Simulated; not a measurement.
A starting guess for ZrGeO:

```xyz
6
Lattice="3.4916 0.0000 0.0000 0.0000 3.4916 0.0000 0.0000 0.0000 7.9746" Properties=species:S:1:pos:R:3 pbc="T T T"
Zr     0.0000     1.7458     5.8281
Zr     1.7458     0.0000     2.1465
Ge     0.0000     0.0000     0.0000
Ge     1.7458     1.7458     0.0000
O      1.7458     0.0000     4.9645
O      0.0000     1.7458     3.0101
```

Problem. What pressure and largest force component does DFT-PBE with PAW potentials find here?

Solution. -9.5 GPa and 3.90 eV/Å.

Problem. Cell and atoms are relaxed under the start's symmetry. What changes?

Solution. The volume shrinks by 11.5 % and the energy changes by -349 meV/atom; space group P4/nmm. Structure at the end of this first relaxation, on a coarse k-mesh:
```xyz
6
Lattice="3.4290 0.0000 0.0000 0.0000 3.4290 0.0000 0.0000 0.0000 7.3142" Properties=species:S:1:pos:R:3 pbc="T T T"
Zr     0.0000     1.7145     5.0140
Zr     1.7145     0.0000     2.3001
Ge     0.0000     0.0000     0.0000
Ge     1.7145     1.7145     0.0000
O      1.7145     0.0000     4.4430
O      0.0000     1.7145     2.8711
```

The start of the workflow was typed in or built on a structure type; neither database checked (COD, Materials Project) lists it. Whether it is the stable phase at ambient conditions was not checked. The PBE relaxation kept the symmetry of its start; its stability against distortions is not shown here. No spin polarisation was allowed.

Potentials: the earlier of the program's two PAW sets.
